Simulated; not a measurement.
Values for one crystal, relaxed and computed with plane-wave PAW r²SCAN; other levels are named.

- Volume per atom = 11.32 Å³
- Electronic character = metallic (no gap)
- Formation energy from the elements (no fitted shifts) = -0.79 eV/atom
- Density of states at the Fermi level = 0.37 states/eV per atom (mean over ±0.08 eV)

Question: Which compound is it?
A. NiAgO2, P6_322 (Pearson symbol hP24)
B. ZrSiO, P4/nmm (Zr on 2c, Si on 2a, O on 2c)
C. PbO2, rutile
D. TeO2, CdI2 type

Answer: A, NiAgO2, P6_322 (Pearson symbol hP24)

The start of the workflow was typed in or built on a structure type; the Crystallography Open Database copy checked does not list it. COD files the formula under space group No. 166. Whether it is the stable phase at ambient conditions was not checked. The cell lies within 0.15 Å of space group P6_3/mmc; the small distortion goes with inequivalent Ni sites, whose moments range from about 0.4 to 1.4 μB. The r²SCAN relaxation kept the symmetry of its start; its stability against distortions is not shown here. Spin order of the final state: ferromagnetic, chosen from 2 collinear starts compared on coarse meshes (ties went to the first, and starts can fall back to one state), not a proven ground state. Other orbital occupations within this spin state were not tried. No Hubbard U is applied. The compound may be a true metal, but semilocal functionals without U, or a wrong spin order, can also close a gap. The references are the lowest solids computed at this level, not always the standard phases (solids in place of the gases). Scalar-relativistic: spin–orbit coupling is off unless named, which matters more the heavier the elements.

Potentials: the later of the program's two PAW sets.
